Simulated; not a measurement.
Space group Pm-3m (No. 221). a = 4.734 Å, b = 4.734 Å, c = 4.734 Å, α = 90.00°, β = 90.00°, γ = 90.00°
```csv
atom,site,symmetry,x,y,z
Tl,1b,m-3m,0.5000,0.5000,0.5000
Sn,1a,m-3m,0.0000,0.0000,0.0000
F,3d,4/mm.m,0.5000,0.0000,0.0000
```

Equation of state of this TlSnF3 structure (not necessarily the ground state), with shape and atoms relaxed at each volume where symmetry leaves them free. All numbers below come from DFT PBE, scalar-relativistic, plane waves, PAW.

Settings: cutoff 420 eV, Γ-centred mesh 6×6×6 on the computed 5-atom cell, Gaussian smearing of 0.02 eV; no spin polarisation.

```tsv
V (Å³/atom)	E − E(largest V) (meV/atom)	P (GPa)	gap on mesh (eV)
19.941	2.18	2.92	0.39
20.578	-6.22	1.34	0.58
21.214	-8.84	0.00	0.75
21.850	-6.53	-1.14	0.92
22.487	0.00	-2.11	1.07
```

Fit a third-order Birch–Murnaghan equation, E = E0 + (9V0B0/16)·[(x − 1)³B0' + (x − 1)²(6 − 4x)] with x = (V0/V)^(2/3), to E(V).

V0 = 21.22 Å³/atom, B0 = 41 GPa, B0' = 4.3.

Spin-orbit coupling is left out, which matters for the bands of heavy elements.

Another cell of TlSnF3 relaxed alike, in P4mm, lies 70 meV/atom lower, so this cell isn't the stable form at this level.

The cell was found from a structure generator's guess, not taken from experiment.

Time and hardware: of two of the runs behind this (PBE cell relaxation; inputs of 5 atoms), the shorter took 9.6 s of wall time and the longer 1.7 min, on one thread of Arm Neoverse V2. Launch command: `dft run input.yaml --threads 1 --pin off --max-ram 2560MiB --backend cpu --events-out ev --progress --plain --runs-dir out`. The hosts were shared with other jobs. The program was a development build.
